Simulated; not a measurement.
## How the vibrations of CdPd change with volume

Theory: DFT PBEsol, scalar-relativistic, plane waves, PAW. Plane waves to 420 eV; Γ-centred k mesh 14×14×12; Fermi-Dirac smearing of 0.15 eV. No spin polarisation. Phonons by linear response, acoustic sum rule imposed.

The cell, relaxed at this level:
```
Cd Pd
1.0
     3.00844    0.00000    0.00000
     0.00000    3.00844    0.00000
     0.00000    0.00000    3.64318
Cd Pd
1 1
Direct
  0.00000 0.00000 0.00000
  0.50000 0.50000 0.50000
```

In a metal, frequencies depend on the k mesh and the smearing, soft modes most.

Cells at 0.98 and 1.02 times the equilibrium volume were relaxed in shape and atoms as far as symmetry leaves them free; γ = −d ln ν / d ln V, modes matched by rank.

Task: Give the optical frequencies at Γ (cm⁻¹) at the three volumes and the mode Grüneisen parameters.

Result:
| 0.98 V | V | 1.02 V | γ | degeneracy |
| --- | --- | --- | --- | --- |
| 157 | 151 | 144 | 2.27 | 2 |
| 195 | 185 | 176 | 2.57 | 1 |

Task: What pressures hold the two strained cells, and what bulk modulus follows?

Result: 2.92 GPa at 0.98 V and -2.57 GPa at 1.02 V, so B = −dP/d ln V ≈ 137 GPa.

Cost: 6 runs of about 16 core-minutes in all, on Arm Neoverse N1 (shared hosts).